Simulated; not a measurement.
# Screening candidate structures of Sn4F3

All numbers below come from DFT PBE, scalar-relativistic, plane waves, PAW. Each cell gets a short relaxation within its symmetry: 420 eV, a coarse mesh through Γ, smearing of 0.2 eV, at most 16 steps to 0.08 eV/Å and 0.8 GPa. No spin polarisation. Energies are free energies per atom, good to about 0.1 eV/atom between metallic cells, end volumes are rough, and groups of ends are read at 0.1 Å.

The candidates are structure types from databases with the species swapped, cells proposed by chemical analogy and random cells on Wyckoff sites, with guessed sizes.

```tsv
#	made from	sites	V start (Å³/atom)
1	Nb3S4 cell (P-3m1)	Sn 2d, 2d; F 2c, 1b	18.3
2	Zr3Se4 cell (Cmmm)	Sn 4j, 4g; F 4e, 2d	20.4
3	random sites (P4/mmm)	Sn 4k; F 2h, 1b	20.5
4	random sites (Im-3m)	Sn 8c; F 6b	24.1
5	proposed by analogy (P4/nmm)	Sn 2c, 2c, 2c, 2c; F 2a, 4f	21.0
6	random sites (P4/mmm)	Sn 4j; F 2e, 1d	22.3
7	random sites (Immm)	Sn 4f, 4j; F 2c, 4h	23.2
8	proposed by analogy (R-3m)	Sn 6c, 6c; F 6c, 3a	20.1
9	random sites (P-6m2)	Sn 1a, 2g, 1c; F 3j	22.5
10	random sites (P4mm)	Sn 4f; F 1a, 1b, 1a	24.3
11	random sites (I4/mmm)	Sn 8i; F 4c, 2a	20.2
12	random sites (P-6m2)	Sn 1f, 2g, 1c; F 2g, 1e	24.6
13	random sites (Immm)	Sn 4g, 4j; F 2b, 4j	24.9
14	random sites (Pm-3m)	Sn 3d, 1b; F 3c	24.9
15	Nb4N3 cell (I4/mmm)	Sn 4c, 4e; F 4d, 2a	18.8
16	Ti4H3 cell (P-42m)	Sn 4n; F 1a, 1c, 1d	20.4
17	Si3As4 cell (P-43m)	Sn 4e; F 3d	22.5
18	proposed by analogy (I-43d)	Sn 16c; F 12a	20.0
19	random sites (Fmmm)	Sn 16j; F 8e, 4a	21.1
20	proposed by analogy (R-3m)	Sn 6c, 6c; F 3a, 6c	20.0
21	random sites (F-43m)	Sn 16e; F 4c, 4b, 4d	20.7
22	random sites (P6/mmm)	Sn 2d, 2c; F 3f	22.9
23	proposed by analogy (Pm-3m)	Sn 1a, 3c; F 3d	20.0
24	random sites (P6/mmm)	Sn 4h; F 3g	24.1
25	random sites (Immm)	Sn 2c, 2a, 4i; F 4f, 2d	20.4
26	random sites (R-3m)	Sn 6c, 3b, 3a; F 9e	22.7
27	random sites (P6mm)	Sn 3c, 1a; F 2b, 1a	24.5
28	random sites (Cmmm)	Sn 4j, 4k; F 4f, 2d	20.3
```

Question: What does the screen give?

Answer: The lowest end has space group P4/nmm (No. 129) and 21.0 Å³/atom; only candidate 5 reaches it. The lowest start before relaxing, candidate 5, is that one. 1 other end lies within 0.1 eV/atom of it, so the top isn't resolved yet.

| # | E start (eV/atom) | E end (eV/atom) | end group | V end (Å³/atom) | finished | same end as |
| --- | --- | --- | --- | --- | --- | --- |
| 5 | 0.02 | 0.00 | P4/nmm | 21.0 | yes | - |
| 20 | 0.51 | 0.10 | R-3m | 21.2 | stopped early | - |
| 13 | 10.78 | 0.17 | Immm | 21.2 | stopped early | - |
| 1 | 0.44 | 0.18 | P-3m1 | 19.9 | yes | - |
| 27 | 0.70 | 0.19 | P6mm | 22.3 | yes | - |
| 26 | 1.28 | 0.21 | R-3m | 20.3 | stopped early | - |
| 2 | 0.43 | 0.24 | Cmmm | 21.4 | yes | - |
| 8 | 0.64 | 0.25 | R-3m | 19.8 | stopped early | - |
| 16 | 0.42 | 0.27 | P-42m | 23.5 | yes | - |
| 15 | 0.48 | 0.28 | I4/mmm | 21.5 | yes | - |
| 24 | 1.60 | 0.29 | P6/mmm | 25.5 | yes | - |
| 22 | 9.39 | 0.33 | P6/mmm | 42.5 | yes | - |
| 17 | 0.43 | 0.38 | P-43m | 23.0 | yes | - |
| 7 | 5.26 | 0.41 | Immm | 39.9 | yes | - |
| 4 | 0.51 | 0.42 | Im-3m | 20.2 | yes | - |
| 23 | 0.45 | 0.42 | Pm-3m | 21.7 | yes | - |
| 14 | 0.48 | 0.42 | Pm-3m | 22.0 | yes | 23 |
| 12 | 2.94 | 0.44 | P-6m2 | 23.7 | stopped early | - |
| 6 | 1.31 | 0.44 | P4/mmm | 21.0 | yes | - |
| 18 | 0.45 | 0.45 | I-43d | 20.8 | yes | - |
| 19 | 2.67 | 0.45 | I4/mmm | 23.8 | yes | - |
| 28 | 8.24 | 0.50 | Cmmm | 37.5 | stopped early | - |
| 3 | 4.19 | 0.52 | P4/mmm | 32.5 | yes | - |
| 11 | 10.54 | 0.59 | I4/mmm | 28.5 | stopped early | - |
| 9 | 4.04 | 0.75 | P-6m2 | 39.0 | yes | - |
| 10 | 5.62 | 1.10 | P4mm | 24.6 | stopped early | - |
| 21 | 1.91 | 1.24 | F-43m | 33.4 | yes | - |
| 25 | 13.14 | 2.49 | Immm | 22.8 | stopped early | - |

Energies count from the lowest end; groups are read at 0.1 Å. Cells stopped early, at the step cap or the time limit, are upper bounds. Ends are matched loosely, so a merged end can be a slightly distorted copy, and ends listed apart can be strained forms of one structure.

No dispersion correction is applied, so the spacing and binding between layers, chains or molecules are poorly described (P-3m1), and this can change margins and order among such cells. The runs shown took about 23 CPU minutes on Intel(R) Xeon(R) 6975P-C (Granite Rapids), a shared host. Some structure types and database cells were kept out of the candidates from the start, so a known form may be missing.
